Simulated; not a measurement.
Crystals of one structure type (wurtzite) and one family of elements, relaxed and computed with r²SCAN (plane waves, PAW).

```
crystal  V (Å³/atom)  K_Hill (GPa)
-------  -----------  ------------
BN              5.89           391
AlN            10.40           210
GaN            11.37           196
BP             11.67             ?
BAs            13.66           141
GaAs           22.73          72.2
InP            25.77          68.1
```

Question: Fit a straight line to ln K against ln V and predict the withheld value.

Answer: Least squares on the 6 shown rows: ln K = -1.24 × ln V + (8.217), with a scatter of 5.2 %. For BP this gives 176. The run itself gave 170, a miss of 3.5 % of that.

Not the usual ambient phase: BN, wurtzite; BP, wurtzite; BAs, wurtzite; GaAs, wurtzite; InP, wurtzite. All cells were relaxed under the symmetry of their starts (and spin orders); stability against distortions was not tested throughout. Spin–orbit coupling is left out wherever it is not named.

Potentials: the earlier of the program's two PAW sets. The files were generated under PBE; for other functionals the program regenerates the frozen cores, and for LDA and PBEsol the local potential too.
